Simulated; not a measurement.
Input file for the program:

Input:
```yaml
crystal:
  lattice:
    - [5.856539807, 0.0, 0.0]
    - [0.0, 5.856539807, 0.0]
    - [0.0, 0.0, 5.856539807]
  atoms:
    - { symbol: Nb, position: [0.0, 0.0, 0.0] }
    - { symbol: Cu, position: [0.0, 0.0, 0.5] }
    - { symbol: Cu, position: [0.5, 0.0, 0.0] }
    - { symbol: Cu, position: [0.0, 0.5, 0.0] }
    - { symbol: Te, position: [0.7390341709, 0.7390341709, 0.2609658291] }
    - { symbol: Te, position: [0.7390341709, 0.2609658291, 0.7390341709] }
    - { symbol: Te, position: [0.2609658291, 0.2609658291, 0.2609658291] }
    - { symbol: Te, position: [0.2609658291, 0.7390341709, 0.7390341709] }
kpoints:
  mp_grid: { grid: [5, 5, 5] }
  band_path:
    path:
      - [[0.0, 0.0, 0.0], [0.0, 0.5, 0.0], [0.5, 0.5, 0.0], [0.0, 0.0, 0.0], [0.5, 0.5, 0.5], [0.0, 0.5, 0.0]]  # Γ-X-M-Γ-R-X
      - [[0.5, 0.5, 0.5], [0.5, 0.5, 0.0]]  # R-M
      - [VBM, CBM]
    npoints: 18
basis: { xc_grid: 2 }
hamiltonian:
  xc: pbesol
  pseudopotentials: { kind: paw }
scf:
  n_extra_bands: 16
  convergence: { dr2_threshold: 0.0000000001 }
  occupations: { method: fixed }
checkpoint: { write: static.run }
output:
  forces: true
  stress: true
  eigenvalues: true
  cutoff_correction: 700 eV
  dos:
    e_range: [-15.0, 12.0]
    de: 0.05
    nscf_kmesh: { grid: [7, 7, 7] }
    projected: { site_lists: { cell: [Cu, Nb, Te] } }
```

Output (shortened):

```
Pseudopotential: Nb, paw, valence charge 13
Pseudopotential: Cu, paw, valence charge 19
Pseudopotential: Te, paw, valence charge 16
Functional definition: PBEsol
Crystal: 8 atoms, lattice volume = 200.874 Å³
Basis set: ecut = 420 eV, 3887 PW (Γ), exchange–correlation on 80×80×80 points (8 copies of the dense FFT grid, shifted against one another)
Bands: 83, of which v1, the nominal top of the filled ones, is band 67 counted from 1 (66 counted from 0)
Symmetry: 24 space group operations
Space group: P-43m (ITA 215), of the structure as read, at distance tolerance 5.9e-5 Å
k-points: 10 of 125 (time reversal used)
SCF iter   1: F=—  HF=-51869.802151 eV  |F-HF|=—  |Δ(HF+E_count)|=         —  Δρ=8.84e-3  dr2=9.83e-2  ethr=1.77e-3  ⟨swp⟩=4.9  Hψ=2655  notcnv=0  defer=125
preconditioner: auto → Resta (q_TF=auto, 2.550 Å⁻¹)
SCF iter   2: F=—  HF=-51869.803972 eV  |F-HF|=—  |Δ(HF+E_count)|=   1.82e-3  Δρ=8.59e-3  dr2=1.00e-1  ethr=7.34e-5  ⟨swp⟩=2.0  Hψ=1655  notcnv=0  defer=135
SCF iter   3: F=—  HF=-51869.783173 eV  |F-HF|=—  |Δ(HF+E_count)|=   2.08e-2  Δρ=2.22e-3  dr2=9.73e-3  ethr=7.34e-5  ⟨swp⟩=2.0  Hψ=1005  notcnv=0  defer=137
SCF iter   4: F=—  HF=-51869.782274 eV  |F-HF|=—  |Δ(HF+E_count)|=   8.99e-4  Δρ=7.55e-4  dr2=1.01e-3  ethr=7.26e-6  ⟨swp⟩=2.0  Hψ=945  notcnv=0  defer=139
SCF iter   5: F=—  HF=-51869.782335 eV  |F-HF|=—  |Δ(HF+E_count)|=   6.10e-5  Δρ=2.31e-4  dr2=1.12e-4  ethr=7.51e-7  ⟨swp⟩=2.0  Hψ=1005  notcnv=0  defer=136
SCF iter   6: F=—  HF=-51869.782389 eV  |F-HF|=—  |Δ(HF+E_count)|=   5.37e-5  Δρ=1.09e-4  dr2=1.97e-5  ethr=8.37e-8  ⟨swp⟩=2.0  Hψ=1031  notcnv=0  defer=109
SCF iter   7: F=—  HF=-51869.782438 eV  |F-HF|=—  |Δ(HF+E_count)|=   4.87e-5  Δρ=4.86e-5  dr2=3.93e-6  ethr=1.47e-8  ⟨swp⟩=2.0  Hψ=991  notcnv=0  defer=109
SCF iter   8: F=—  HF=-51869.782458 eV  |F-HF|=—  |Δ(HF+E_count)|=   1.99e-5  Δρ=5.86e-6  dr2=8.22e-8  ethr=2.93e-9  ⟨swp⟩=2.0  Hψ=991  notcnv=0  defer=109
SCF iter  12: F=-51869.782458 eV  HF=-51869.782458 eV  |F-HF|=0.00e0  |Δ(HF+E_count)|=  1.02e-10  Δρ=1.25e-7  dr2=3.24e-11  ethr=1.00e-12  ⟨swp⟩=12.5  Hψ=4487  notcnv=0
SCF 1 converged in 12 iterations: F = -51869.782458 eV  dr2 = 3.24e-11
NSCF: frozen V_eff on 20 k-points
NSCF: frozen V_eff on 20 k-points
NSCF: frozen V_eff on 20 k-points
NSCF: frozen V_eff on 10 k-points
NSCF: frozen V_eff on 9 k-points
NSCF: frozen V_eff on 8 k-points
NSCF: frozen V_eff on 8 k-points
NSCF: frozen V_eff on 8 k-points
NSCF: frozen V_eff on 129 k-points
NSCF: frozen V_eff on 20 k-points
SCF converged after 12 iterations
Free energy (F): -51869.782458 eV
Harris-Foulkes:  -51869.782458 eV  (|F-HF|=0.00e0)
Internal energy: -51869.782458 eV  (E = F + TS)
E sigma→0 (E₀):  -51869.782458 eV
Estimated correction to a cutoff of 700 eV: -0.014509 eV
Fermi energy:    9.572245 eV
--- Per-component energies (eV) ---
  E_band       = -2609.307289
  E_kinetic    = 2020.648061
  E_local      = -23956.082078  (includes V_loc(G=0)·N_el)
  E_nonlocal   = 76.701951
  E_hartree    = 11610.441874
  E_xc         = -933.759615
  E_vxc        = -973.771219  (∫ρ·V_xc dr)
  E_paw        = -26246.666784  (= ΣΔE_a)
  E_vpaw       = -2997.688306  (= ΣTr[D̂ρ^β])
  E_aug_tail   = 0.000061  (compensation charges beyond the density's cutoff)
  E_ewald      = -14443.372504
  E_core_change = 2.306576  (= ΣΔE_core)
  E_smearing   =  0.000000  (= −TS)
  E_closure    = 0.000000  (closes the sum)
  Σ components = -51869.782458   (vs F -51869.782458, Δ=0.00e0)
  [band-id]    e_kinetic+e_local+e_nonlocal+2·e_hartree+e_vxc+e_vpaw+e_augmentation_tail = -2609.307781   (vs E_band -2609.307289, Δ=-4.92e-4)
--- Forces (eV/Å), atoms counted from 1 ---
  atom   1  Nb     0.00000000     0.00000000     0.00000000
  atom   2  Cu     0.00000000     0.00000000     0.00000000
  atom   3  Cu     0.00000000     0.00000000     0.00000000
  atom   4  Cu     0.00000000     0.00000000     0.00000000
  atom   5  Te    -0.00042946    -0.00042946     0.00042946
  atom   6  Te    -0.00042946     0.00042946    -0.00042946
  atom   7  Te     0.00042946     0.00042946     0.00042946
  atom   8  Te     0.00042946    -0.00042946    -0.00042946
  max |Σ_I F_I| component: 7.13e-17 eV/Å
--- Stress (GPa, compression-positive) ---
        0.005433       0.000000       0.000000
        0.000000       0.005433       0.000000
        0.000000       0.000000       0.005433
  P = ⅓ Tr σ = 0.0054 GPa (0.054 kbar)
--- Band table (eV; the first three rows and the last of 10) ---
  k-point 0: bands = ["-102.3057", "-102.3057", "-102.3057", "-59.8603", "-59.8603", "-59.8603", "-59.8281", "-59.8281", "-59.8281", "-59.8281", "-59.8281", "-59.8281", "-45.2352", "-26.7341", "-26.7341", "-26.7324", "-26.7324", "-26.7324", "-26.7298", …
  k-point 1: bands = ["-102.3057", "-102.3057", "-102.3057", "-59.8603", "-59.8603", "-59.8603", "-59.8281", "-59.8281", "-59.8281", "-59.8281", "-59.8281", "-59.8281", "-45.2352", "-26.7340", "-26.7337", "-26.7325", "-26.7322", "-26.7322", "-26.7302", …
  k-point 2: bands = ["-102.3057", "-102.3057", "-102.3057", "-59.8603", "-59.8603", "-59.8603", "-59.8281", "-59.8281", "-59.8281", "-59.8281", "-59.8281", "-59.8281", "-45.2352", "-26.7335", "-26.7329", "-26.7326", "-26.7317", "-26.7317", "-26.7313", …
  k-point 9: bands = ["-102.3057", "-102.3057", "-102.3057", "-59.8604", "-59.8602", "-59.8602", "-59.8281", "-59.8281", "-59.8281", "-59.8281", "-59.8281", "-59.8281", "-45.2351", "-26.7324", "-26.7324", "-26.7321", "-26.7321", "-26.7320", "-26.7320", …
```

Cost: roughly 5 core-minutes on shared cores.

The workflow started from a Materials Project entry (that database holds measured and hypothetical structures alike); the Crystallography Open Database copy checked does not list it. Whether it is the stable phase at ambient conditions was not checked. The cell was relaxed with PBEsol under the symmetry of its start; whether a distortion lowers the energy is not shown. The run is not spin-polarised. Scalar-relativistic: spin–orbit coupling is off unless named, which matters more the heavier the elements.

Potentials: the later of the program's two PAW sets.

The program is a plane-wave DFT code.
